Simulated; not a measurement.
# Bi₂Se₃, one structure, two calculations

Cell: a Materials Project structure (computed, not necessarily an observed phase) whose atoms were relaxed with PBE, the cell held.

```
CELL_PARAMETERS angstrom
2.09568 1.20994 9.97623
-2.09568 1.20994 9.97623
0.00000 -2.41989 9.97623
ATOMIC_POSITIONS crystal
Bi 0.39818 0.39818 0.39818
Bi 0.60182 0.60182 0.60182
Se 0.00000 0.00000 0.00000
Se 0.21632 0.21632 0.21632
Se 0.78368 0.78368 0.78368
```

Sites (sets of like atoms) are named by element and the number of their first atom in this list.

First run. Computed with an electronic-structure code: DFT, PBE, plane waves and PAW, scalar-relativistic, 420 eV cutoff, Γ-centred 8×8×8 k-points, Fermi–Dirac smearing 0.02 eV.

```csv
site,atom,V_zz (10²¹ V/m²),η
Bi,1,0.36,0.00
Se3,3,7.04,0.00
Se4,4,-3.13,0.00
```

Second run. The same atoms and settings, except that the functional is r2SCAN and the cutoff is 500 eV.

Question: Given the first result, estimate the second.

Answer: 

| site | atom | V_zz | η | change of V_zz |
| --- | --- | --- | --- | --- |
| Bi | 1 | 1.09 | 0.00 | +0.73 |
| Se3 | 3 | 7.02 | 0.00 | -0.02 |
| Se4 | 4 | -3.76 | 0.00 | -0.63 |

The largest change of V_zz is on Bi, from 0.36 to 1.09. In per cent, |V_zz| changes by 0 to +20 on Se (all sites that start above 0.5).

Spin–orbit coupling is left out, which by the program's warning shifts gradients at and beside heavy atoms such as Bi by some per cent, and by up to a factor of two.
For the first run: With a gap of 0.4 eV on this mesh, small gradients can still move by 0.1 × 10²¹ V/m² or more as the k-mesh gets denser.

Of two timed runs behind this (inputs of 5 atoms), the shorter took 10 s of wall time and the longer 13 s, on 4 threads of Intel Xeon 6975P-C (Granite Rapids). Launch command: `dft run input.yaml --threads 4 --pin off --max-ram 8192MiB --backend cpu --events-out ev --progress --plain --runs-dir out`. The hosts were shared with other jobs. The program was a development build.
